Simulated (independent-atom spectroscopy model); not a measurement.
# Photoelectron survey of Au₂S

Material: Au₂S, density 11.192 g/cm³ (from a cell in the Crystallography Open Database). Simulated without chemical shifts from Dirac-Slater cross sections, dipole angular factors and TPP-2M paths; analyser transmission is flat. The TPP-2M gap parameter is set to 0, which shortens the paths if the solid is an insulator. At this photon energy non-dipole terms are ignored and TPP-2M is extrapolated. Listed are full shells bound by more than 14 eV, with kinetic energy above 150 eV and area above 1 % of the strongest (a doublet is listed only if both partners pass the cuts on binding and kinetic energy, and then whole if its stronger partner passes 1 %); Auger lines and the 2s levels of N, O and F are left out, and shallow levels are bands in real solids.

Input settings:

```yaml
task: "xps"
elements: ["Au", "S"]
counts: [2, 1]
density: 11.192   # g/cm^3
photon_energy: 5414.7   # eV
source_analyser_angle: 90   # deg
valence_electrons: 28
tpp_gap_parameter: 0.0   # eV
```

Conditions: photon energy 5414.7 eV, 90° between source and analyser.

```tsv
binding energy (eV)	assignment	relative intensity
57.2	Au 5p3/2	5.3
74.2	Au 5p1/2	2.9
83.9	Au 4f7/2	4.3
87.6	Au 4f5/2	3.5
107.2	Au 5s	2.9
230.9	S 2s	1.7
335.1	Au 4d5/2	26.3
353.2	Au 4d3/2	19.9
546.3	Au 4p3/2	28.8
642.7	Au 4p1/2	14.9
762.1	Au 4s	12.3
2206.0	Au 3d5/2	100.0
2291.0	Au 3d3/2	72.9
2472.0	S 1s	16.7
2743.0	Au 3p3/2	73.1
3148.0	Au 3p1/2	31.3
3425.0	Au 3s	20.8
```

Question: How do the shares of the listed intensity compare with the atomic fractions?

Answer: Au: 95.8 % of the intensity, 66.7 % of the atoms; S: 4.2 % of the intensity, 33.3 % of the atoms. Subshell cross sections and mean free paths differ from peak to peak.
